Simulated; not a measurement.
The end point of a relaxation of TiB2. Space group P6/mmm (No. 191), AFLOW prototype AB2_hP3_191_a_d (C32, as in AlB2). Level of theory: PBE (plane waves to 420 eV, PAW, scalar-relativistic).

```xyz
3
Lattice="3.0319 0.0000 0.0000 -1.5160 2.6257 0.0000 0.0000 0.0000 3.2243" Properties=species:S:1:pos:R:3 pbc="T T T"
Ti     0.0000     0.0000     0.0000
B      0.0000     1.7505     1.6122
B      1.5160     0.8752     1.6122
```

```json
{
 "volume_per_atom": "8.56 Å³",
 "density": "4.50 g/cm³",
 "band_gap": "zero (metallic)",
 "Density of states at the Fermi level": "about 0.11 states/eV/atom (0.05 eV Fermi–Dirac broadening, 18×18×14 k-mesh)",
 "shortest_distances": "B–B 1.75 Å; B–Ti 2.38 Å; Ti–Ti 3.03 Å",
 "k-mesh": "18×18×14"
}
```

No spin polarisation in the result.

The run could not lose the symmetry of its start.

All atoms sit on sites fixed by symmetry, so only the cell could relax.
